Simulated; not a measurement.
Q: Monolayer BaO (P-3m1 in the vacuum cell, 4 atoms; Ba with 4 neighbours, O with 4 neighbours, three nearly in its own plane and one straight across the layer) is relaxed with PBE (plane waves, PAW). What in-plane lattice and thickness result?…

A: a = 4.423 Å; 2.83 Å between the outermost nuclei.

Band gap: 1.53 eV (indirect). Valence-band maximum: at K. Conduction-band minimum: at Γ. Ionisation potential (Kohn–Sham): 2.62 eV. Electron affinity (Kohn–Sham): 1.09 eV. Electron effective mass, in the valley at Γ: 0.82 mₑ. Electron effective mass with spin–orbit coupling, in the valley at Γ: 0.82 mₑ. Hole effective mass with spin–orbit coupling, in the valley at K: 1.1 mₑ. Gap with spin–orbit coupling: 1.52 eV.

The layer was typed in or built on a layer type; whether it exists free-standing was not checked. Symmetry was held in the PBE relaxation; whether a distortion lowers the energy is not shown. Scalar-relativistic: spin–orbit coupling is off unless named, which matters more the heavier the elements.

Potentials: the later of the program's two PAW sets.
